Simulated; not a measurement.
RbGdSe₂:
```
CELL_PARAMETERS angstrom
      2.13486     1.23256     7.94898
     -2.13486     1.23256     7.94898
      0.00000    -2.46513     7.94898
ATOMIC_POSITIONS crystal
  Rb 0.00000 0.00000 0.00000
  Gd 0.50000 0.50000 0.50000
  Se 0.76752 0.76752 0.76752
  Se 0.23248 0.23248 0.23248
```
The run started spin-polarised and ended in the ferromagnetic order.

Relaxed with r²SCAN. Independent-particle spectrum: no excitons, no local fields, no scissors shift; 0.1 eV broadening; 7×7×7 k-mesh; ε₁ of the summed bands alone.

Question: Tabulate the dielectric function from DFT-r²SCAN with PAW potentials.

Answer: 

```
E (eV)  ε₁ xx  ε₂ xx  ε₁ zz  ε₂ zz
------  -----  -----  -----  -----
0.0      5.61   0.00   4.99   0.00
0.3      5.62   0.00   5.00   0.00
0.6      5.68   0.00   5.03   0.00
0.9      5.77   0.00   5.10   0.00
1.2      5.91   0.00   5.19   0.00
1.5      6.11   0.00   5.32   0.00
1.8      6.41   0.00   5.50   0.00
2.1      6.84   0.00   5.75   0.00
2.4      7.55   0.00   6.14   0.00
2.7      9.12   0.05   6.99   0.04
3.0     11.98   2.93   7.38   1.42
3.3      7.20   9.33   7.61   2.22
3.6      4.23   5.40   6.82   3.09
3.9      5.32   4.71   7.27   3.80
4.2      3.99   5.59   5.45   4.58
4.5      3.90   4.19   5.20   3.85
4.8      3.96   3.88   5.25   3.56
5.1      5.06   4.47   6.05   4.34
5.4      3.90   5.07   5.04   5.17
5.7      4.51   4.92   4.85   5.47
6.0      4.41   6.30   4.08   5.84
6.3      3.32   7.12   3.83   5.84
6.6      1.60   7.71   2.92   7.00
6.9      0.50   7.32   1.47   6.17
7.2     -1.54   5.49   1.39   5.55
7.5     -0.84   4.82   1.42   6.68
7.8     -1.59   3.58  -0.55   5.93
8.1     -0.60   2.95  -0.36   5.43
8.4     -0.69   2.66  -1.89   4.42
8.7      0.01   2.69  -1.28   3.23
9.0     -0.41   2.94  -1.11   3.45
9.3     -0.45   2.44  -1.32   2.57
9.6     -0.44   2.07  -0.99   1.99
9.9     -0.15   2.25  -0.40   2.01
10.2    -0.53   1.92  -0.76   2.07
10.5    -0.23   1.50  -0.51   1.60
10.8    -0.06   1.44  -0.46   1.39
11.1     0.16   1.46  -0.13   1.27
11.4     0.04   1.45  -0.09   1.28
11.7     0.11   1.35  -0.01   1.28
12.0     0.13   1.23   0.02   1.12
```

Question: From ε at 4.0 eV (xx: 5.29 + 5.22i), find n, k, the normal reflectivity and the absorption coefficient.

Answer: n = 2.52, k = 1.036, R = 25 %, α = 2kE/ħc = 420000 cm⁻¹.

With all bands, ε∞ without local fields is 5.65 (xx = yy), 5.03 (zz).

Space group R-3m. The workflow started from a Materials Project entry (that database holds measured and hypothetical structures alike); the Crystallography Open Database files this formula in space group No. 166, but the cells were not matched. Whether it is the stable phase at ambient conditions was not checked. The r²SCAN relaxation kept the symmetry of its start; its stability against distortions is not shown here. The spectrum is that of the ferromagnetic order, which is not the lowest found: of 4 collinear orders compared on coarse meshes, two antiferromagnetic ones came out slightly lower in energy (by less than 1 meV/atom, treated as a tie), with gaps of 2.37 eV against 2.10 eV for the ferromagnet. The absorption edge may therefore differ in the true ground state. The 4f shell of Gd³⁺ is half filled (4f⁷, all spins parallel), so it leaves no choice of 4f orbital occupation within this spin state. No Hubbard U is applied. Spin–orbit coupling is left out wherever it is not named.

Potentials: the later of the program's two PAW sets.
